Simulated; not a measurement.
InPd (CsCl type, Pm-3m) under volume change, PBEsol in a plane-wave PAW code, scaled uniformly.

| V (Å³/atom) | E − E(relaxed) (meV/atom) | P (GPa) |
|---|---|---|
| 15.575 | 72.9 | 16.77 |
| 16.089 | 30.2 | 10.08 |
| 16.602 | 7.0 | 4.54 |
| 17.116 | 0.0 | 0.00 |
| 17.629 | 6.1 | -3.70 |
| 18.143 | 22.9 | -6.68 |
| 18.656 | 48.2 | -9.03 |

What does a third-order Birch–Murnaghan fit give for V₀, B₀ and B′?

V₀ = 17.12 Å³/atom, B₀ = 135 GPa, B′ = 5.8.

Symmetry was held in the PBEsol relaxation. The run is not spin-polarised.

Potentials: the earlier of the program's two PAW sets. The files were generated under PBE; for other functionals the program regenerates the frozen cores, and for LDA and PBEsol the local potential too.
